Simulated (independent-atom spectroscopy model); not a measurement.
**X-ray reflectivity of TiO₂ / Ti / CdTe / GaAs**

Model calculation of the specular X-ray reflectivity by Parratt recursion with Névot-Croce roughness and Henke factors; no beam divergence or background; θ is the grazing angle of incidence, not 2θ. Photon energy 8047.8 eV; layers from the top.

| layer | density (g/cm³) | thickness (nm) | roughness of its top (nm) |
| --- | --- | --- | --- |
| TiO₂ | 3.87 | 5.23 | 0.78 |
| Ti | 4.21 | 5.13 | 0.82 |
| CdTe | 5.52 | 4.57 | 0.8 |
| GaAs | 5.32 | substrate | 0.16 |

(θ (°), log₁₀ R): (0.100, -0.02), (0.150, -0.03), (0.200, -0.05), (0.250, -0.09), (0.300, -0.31), (0.350, -1.30), (0.400, -1.77), (0.450, -2.03), (0.500, -2.10), (0.550, -2.22), (0.600, -2.48), (0.650, -2.89), (0.700, -3.36), (0.750, -3.37), (0.800, -3.21), (0.850, -3.20), (0.900, -3.35), (0.950, -3.62), (1.000, -3.95), (1.050, -4.15), (1.100, -4.19), (1.150, -4.28), (1.200, -4.48), (1.250, -4.74), (1.300, -4.84), (1.350, -4.78), (1.400, -4.78), (1.450, -4.96), (1.500, -5.39), (1.550, -6.16), (1.600, -5.84), (1.650, -5.45), (1.700, -5.37), (1.750, -5.51), (1.800, -5.92), (1.850, -6.90), (1.900, -6.92), (1.950, -6.27), (2.000, -6.15), (2.050, -6.33), (2.100, -6.83), (2.150, -7.88), (2.200, -7.06), (2.250, -6.69), (2.300, -6.65), (2.350, -6.83), (2.400, -7.16), (2.450, -7.32), (2.500, -7.13), (2.550, -7.00)

The reflectivity stays below one half from 0.3° on. Away from its ends the grid shows 6 minima deeper than 0.02 in log₁₀ R, and log₁₀ R is -7.0 at 2.55°.
